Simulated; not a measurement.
# Ga₇As and its competing phases

All numbers below come from DFT PBE, scalar-relativistic, plane waves, PAW. All cells share a 420 eV cutoff and Γ-centred k meshes spaced about 0.3 Å⁻¹ or finer (0.25 for metals, 2π included). No spin polarisation.

The zero of energy is the elements' standard structures at the same level; no fitted shifts are applied.

Temperature and zero-point effects are left out. The reference form of As is held partly by dispersion forces, which this level lacks.

The competitors are the elements and 2 reference phases of this chemical system (from databases or known types: Ga3As, GaAs), relaxed at the same level; other known phases may be missing.

The candidate was reached from: Mg7Sc type (Fm-3m).

```yaml
crystal:
  lattice:
    - [0.00000, 4.24866, 4.24866]
    - [4.24866, 0.00000, 4.24866]
    - [4.24866, 4.24866, 0.00000]
  atoms:
    - { symbol: Ga, position: [0.50000, 0.50000, 0.50000] }
    - { symbol: Ga, position: [0.00000, 0.00000, 0.50000] }
    - { symbol: Ga, position: [0.50000, 0.00000, 0.50000] }
    - { symbol: Ga, position: [0.00000, 0.50000, 0.50000] }
    - { symbol: Ga, position: [0.50000, 0.50000, 0.00000] }
    - { symbol: Ga, position: [0.00000, 0.50000, 0.00000] }
    - { symbol: Ga, position: [0.50000, 0.00000, 0.00000] }
    - { symbol: As, position: [0.00000, 0.00000, 0.00000] }
```

Task: Where does it stand against these competitors?

Result: Not stable. Its formation energy is 0.042 eV/atom. The lowest competing mixture at this composition is this:

| phase | space group | source | share of atoms | ΔE_f (eV/atom) |
| --- | --- | --- | --- | --- |
| Ga | - | element | 0.7500 | -0.0013 |
| GaAs | F-43m (No. 216) | COD | 0.2500 | -0.352 |

The lowest database cell of Ga (-0.0013) lies slightly below the reference, hence the non-zero entry.

The mixture lies at -0.089 eV/atom, and the candidate lies 131 meV/atom above it. The candidate matches no cell in the subsets of the Crystallography Open Database and the Materials Project at hand. It is metastable at best. Phonons aren't part of this comparison.
